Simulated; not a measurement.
Input file for the program:

Input:
```yaml
crystal:
  lattice:
    - [4.4774545302, 0.0, 0.0]
    - [0.0, 4.4774545302, 0.0]
    - [0.0, 0.0, 3.0076162705]
  atoms:
    - { symbol: Mg, position: [0.0, 0.0, 0.0] }
    - { symbol: Mg, position: [0.5, 0.5, 0.5] }
    - { symbol: H, position: [0.3044235399, 0.3044235399, 0.0] }
    - { symbol: H, position: [0.1955764601, 0.8044235399, 0.5] }
    - { symbol: H, position: [0.6955764601, 0.6955764601, 0.0] }
    - { symbol: H, position: [0.8044235399, 0.1955764601, 0.5] }
kpoints:
  mp_grid: { grid: [6, 6, 9] }
  band_path:
    path:
      - [[0.0, 0.0, 0.0], [0.0, 0.5, 0.0], [0.5, 0.5, 0.0], [0.0, 0.0, 0.0], [0.0, 0.0, 0.5], [0.0, 0.5, 0.5], [0.5, 0.5, 0.5], [0.0, 0.0, 0.5]]  # Γ-X-M-Γ-Z-R-A-Z
      - [[0.0, 0.5, 0.0], [0.0, 0.5, 0.5]]  # X-R
      - [[0.5, 0.5, 0.0], [0.5, 0.5, 0.5]]  # M-A
      - [VBM, CBM]
    npoints: 12
basis: { xc_grid: 2 }
hamiltonian:
  xc: pbesol
  pseudopotentials: { kind: paw }
scf:
  n_extra_bands: 12
  convergence: { dr2_threshold: 0.0000000001 }
  occupations: { method: fixed }
checkpoint: { write: static.run }
output:
  forces: true
  stress: true
  eigenvalues: true
  cutoff_correction: 700 eV
  dos:
    e_range: [-15.0, 12.0]
    de: 0.05
    nscf_kmesh: { grid: [9, 9, 14] }
    projected: { site_lists: { cell: [H, Mg] } }
```

Output (shortened):

```
Pseudopotential: Mg, paw, valence charge 10
Pseudopotential: H, paw, valence charge 1
Functional definition: PBEsol
Crystal: 6 atoms, lattice volume = 60.295 Å³
Basis set: ecut = 420 eV, 1187 PW (Γ), exchange–correlation on 60×60×48 points (8 copies of the dense FFT grid, shifted against one another)
Bands: 24, of which v1, the nominal top of the filled ones, is band 12 counted from 1 (11 counted from 0)
Symmetry: 16 space group operations
Space group: P42/mnm (ITA 136), of the structure as read, at distance tolerance 3.9e-5 Å
k-points: 50 of 324
SCF iter   1: F=—  HF=-3887.796562 eV  |F-HF|=—  |Δ(HF+E_count)|=         —  Δρ=7.70e-3  dr2=2.56e-2  ethr=1.77e-3  ⟨swp⟩=4.8  Hψ=4688  notcnv=0  defer=459
preconditioner: auto → none
SCF iter   2: F=—  HF=-3887.787986 eV  |F-HF|=—  |Δ(HF+E_count)|=   8.58e-3  Δρ=2.65e-3  dr2=3.03e-3  ethr=1.07e-4  ⟨swp⟩=1.2  Hψ=1620  notcnv=0  defer=451
SCF iter   3: F=—  HF=-3887.786979 eV  |F-HF|=—  |Δ(HF+E_count)|=   1.01e-3  Δρ=1.04e-4  dr2=2.36e-6  ethr=1.26e-5  ⟨swp⟩=2.0  Hψ=1185  notcnv=0  defer=497
SCF iter   4: F=—  HF=-3887.787052 eV  |F-HF|=—  |Δ(HF+E_count)|=   7.28e-5  Δρ=4.08e-5  dr2=4.22e-7  ethr=9.85e-9  ⟨swp⟩=2.2  Hψ=1421  notcnv=0  defer=322
SCF iter   5: F=—  HF=-3887.787052 eV  |F-HF|=—  |Δ(HF+E_count)|=   5.62e-7  Δρ=6.38e-6  dr2=1.07e-8  ethr=1.76e-9  ⟨swp⟩=2.0  Hψ=1506  notcnv=0  defer=322
SCF iter   6: F=—  HF=-3887.787052 eV  |F-HF|=—  |Δ(HF+E_count)|=   8.46e-9  Δρ=9.39e-7  dr2=2.66e-10  ethr=4.47e-11  ⟨swp⟩=2.0  Hψ=1306  notcnv=0  defer=323
SCF iter   7: F=-3887.787052 eV  HF=-3887.787052 eV  |F-HF|=1.82e-12  |Δ(HF+E_count)|=  1.77e-10  Δρ=6.11e-8  dr2=1.12e-12  ethr=1.00e-12  ⟨swp⟩=9.0  Hψ=6082  notcnv=0
SCF 1 converged in 7 iterations: F = -3887.787052 eV  dr2 = 1.12e-12
NSCF: frozen V_eff on 40 k-points
NSCF: frozen V_eff on 40 k-points
NSCF: frozen V_eff on 40 k-points
NSCF: frozen V_eff on 40 k-points
NSCF: frozen V_eff on 27 k-points
NSCF: frozen V_eff on 5 k-points
NSCF: frozen V_eff on 28 k-points
NSCF: frozen V_eff on 28 k-points
NSCF: frozen V_eff on 15 k-points
NSCF: frozen V_eff on 37 k-points
NSCF: frozen V_eff on 16 k-points
NSCF: frozen V_eff on 28 k-points
NSCF: frozen V_eff on 9 k-points
NSCF: frozen V_eff on 17 k-points
NSCF: frozen V_eff on 8 k-points
NSCF: frozen V_eff on 124 k-points
NSCF: frozen V_eff on 120 k-points
SCF converged after 7 iterations
Free energy (F): -3887.787052 eV
Harris-Foulkes:  -3887.787052 eV  (|F-HF|=1.82e-12)
Internal energy: -3887.787052 eV  (E = F + TS)
E sigma→0 (E₀):  -3887.787052 eV
Estimated correction to a cutoff of 700 eV: -0.006226 eV
Fermi energy:    1.994803 eV
--- Per-component energies (eV) ---
  E_band       = -746.003181
  E_kinetic    = 206.898310
  E_local      = -3435.026701  (includes V_loc(G=0)·N_el)
  E_nonlocal   = 197.155032
  E_hartree    = 1230.739452
  E_xc         = -93.442942
  E_vxc        = -121.449694  (∫ρ·V_xc dr)
  E_paw        = -563.879732  (= ΣΔE_a)
  E_vpaw       = -55.053933  (= ΣTr[D̂ρ^β])
  E_aug_tail   = -0.005158  (compensation charges beyond the density's cutoff)
  E_ewald      = -1430.343038
  E_core_change = 0.117725  (= ΣΔE_core)
  E_smearing   =  0.000000  (= −TS)
  E_closure    = 0.000000  (closes the sum)
  Σ components = -3887.787052   (vs F -3887.787052, Δ=0.00e0)
  [band-id]    e_kinetic+e_local+e_nonlocal+2·e_hartree+e_vxc+e_vpaw+e_augmentation_tail = -746.003239   (vs E_band -746.003181, Δ=-5.80e-5)
--- Forces (eV/Å), atoms counted from 1 ---
  atom   1  Mg     0.00000000     0.00000000     0.00000000
  atom   2  Mg     0.00000000     0.00000000     0.00000000
  atom   3  H      0.00180664     0.00180664     0.00000000
  atom   4  H     -0.00180664     0.00180664     0.00000000
  atom   5  H     -0.00180664    -0.00180664     0.00000000
  atom   6  H      0.00180664    -0.00180664     0.00000000
  max |Σ_I F_I| component: 6.51e-19 eV/Å
--- Stress (GPa, compression-positive) ---
       -0.028349       0.000000       0.000000
        0.000000      -0.028349       0.000000
        0.000000       0.000000      -0.005150
  P = ⅓ Tr σ = -0.0206 GPa (-0.206 kbar)
--- Band table (eV; the first three rows and the last of 50) ---
  k-point 0: bands = ["-71.2688", "-71.2678", "-38.2256", "-38.2256", "-38.2054", "-38.2054", "-38.1886", "-38.1858", "-4.6674", "0.4837", "0.4837", "1.5336", "6.4014", "6.9488", "11.0636", "11.0636", "12.8052", "13.0436", "13.9799", "16.9574", "16.9574", …
  k-point 1: bands = ["-71.2685", "-71.2675", "-38.2250", "-38.2250", "-38.2052", "-38.2052", "-38.1927", "-38.1901", "-4.4795", "0.6096", "0.6096", "1.5340", "6.6058", "7.0217", "10.8677", "11.1687", "11.1687", "12.6488", "14.6716", "14.6716", "16.7875", …
  k-point 2: bands = ["-71.2677", "-71.2669", "-38.2234", "-38.2234", "-38.2046", "-38.2046", "-38.2031", "-38.2009", "-3.9235", "0.9625", "0.9625", "1.3772", "7.0429", "7.2188", "9.4737", "11.0868", "11.0868", "11.9014", "12.7851", "12.7851", "15.7433", …
  k-point 49: bands = ["-71.2659", "-71.2659", "-38.2219", "-38.2219", "-38.2204", "-38.2204", "-38.2038", "-38.2038", "-0.0605", "-0.0605", "0.8734", "0.8734", "5.8273", "5.8273", "6.0409", "6.0409", "14.8758", "14.8758", "16.1163", "16.1163", "18.2208", …
```

Cost: around 25 core-seconds (rough) on shared cores.

Space group P4_2/mnm (rutile). The cell was relaxed with PBEsol under the symmetry of its start; of distortions, only those at the zone centre were tested.

Potentials: the later of the program's two PAW sets.

The program is a plane-wave DFT code.
